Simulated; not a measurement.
Task: Name crystals whose computed values (PBEsol (plane waves, PAW)) fall in these windows: ε∞ 1.8 to 2.6; B₀ by P(V) fit (GPa) 53 to 73.

Result: 

```json
[
 {"crystal": "SrMgF4, Cmc2_1 (Pearson symbol oS24)", "ε∞": "2.20", "B₀ by P(V) fit (GPa)": "66.5"},
 {"crystal": "BaMgF4, Cmc2_1 (Pearson symbol oS24)", "ε∞": "2.34", "B₀ by P(V) fit (GPa)": "56.2"},
 {"crystal": "LiF, zinc blende", "ε∞": "1.90", "B₀ by P(V) fit (GPa)": "54.3"},
 {"crystal": "LiF, P6_3/mmc (Li on 2d, F on 2c)", "ε∞": "1.94", "B₀ by P(V) fit (GPa)": "58.9"}
]
```
Others may fit too.

Typed or built starts, not in the databases checked: LiF, zinc blende; LiF, P6_3/mmc (Li on 2d, F on 2c). Not the usual ambient phase: LiF, zinc blende; LiF, P6_3/mmc (Li on 2d, F on 2c). Standing as an ambient phase not checked: SrMgF4, Cmc2_1 (Pearson symbol oS24); BaMgF4, Cmc2_1 (Pearson symbol oS24). All cells were relaxed under the symmetry of their starts (and spin orders); stability against distortions was not tested throughout. Spin–orbit coupling is left out wherever it is not named.

Potentials: the earlier of the program's two PAW sets. The files were generated under PBE; for other functionals the program regenerates the frozen cores, and for LDA and PBEsol the local potential too.
